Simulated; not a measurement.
Question: Monolayer Mo2TiC2O2 (ordered double-metal MXene-type, P-3m1 in the vacuum cell, 7 atoms; layers O–Mo–C–Ti–C–Mo–O, each O in line with the nearest C along the normal, so that Mo sits in a trigonal prism) is relaxed with r²SCAN+D4 (plane waves, PAW). What in-plane lattice and thickness result?

Answer: a = 2.924 Å; 7.55 Å between the outermost nuclei.

Electronic character: no gap without spin–orbit coupling, which opens a small one. Work function: 7.23 eV. Gap with spin–orbit coupling: about 0.04 eV on the mesh and path. Bader charges: O -1.01, Mo +1.72, C -1.61, Ti +1.80 e.

The layer was typed in or built on a layer type; whether it exists free-standing was not checked. The r²SCAN+D4 relaxation kept the symmetry of its start; its stability against distortions is not shown here. No spin polarisation was allowed. No Hubbard U is applied. Without spin polarisation and U, an open-shell compound can come out a false metal. Scalar-relativistic: spin–orbit coupling is off unless named, which matters more the heavier the elements.

Potentials: the later of the program's two PAW sets.
